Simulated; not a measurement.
## BaTe and its competing phases

Method: DFT PBE, scalar-relativistic, plane waves, PAW. All cells share a 420 eV cutoff and Γ-centred k meshes spaced at most about 0.3 Å⁻¹ (2π included). No spin polarisation.

Energies over the elements count from the elements' standard structures at the same level, with no fitted energy shifts.

Temperature and zero-point effects are left out. These runs have no spin–orbit coupling, which can matter for Te. The reference form of Te is held partly by dispersion forces, which this level lacks.

The competitors are the elements and 3 reference phases of this chemical system (from databases or known types: BaTe, BaTe2, BaTe3), relaxed at the same level; other known phases may be missing.

The candidate was reached from: HgS type (F-43m).

Space group F-43m (No. 216). a = 7.829 Å, b = 7.829 Å, c = 7.829 Å, α = 90.00°, β = 90.00°, γ = 90.00°
| atom | site | symmetry | x | y | z |
| --- | --- | --- | --- | --- | --- |
| Ba | 4d | -43m | 0.2500 | 0.2500 | 0.7500 |
| Te | 4a | -43m | 0.0000 | 0.0000 | 0.0000 |

Problem. Is it stable, and against what?

Solution. Not the lowest form: another structure of the same formula lies lower. Its formation energy is -1.549 eV/atom. The lowest competing phase at this composition is this:

| phase | space group | source | share of atoms | ΔE_f (eV/atom) |
| --- | --- | --- | --- | --- |
| BaTe | Fm-3m (No. 225) | COD | 1.0000 | -1.820 |

The candidate lies 0.27 eV/atom above this phase. The candidate matches no cell in the subsets of the Crystallography Open Database and the Materials Project at hand. A phase this far over the hull is unlikely to be made. It has the zinc blende type.
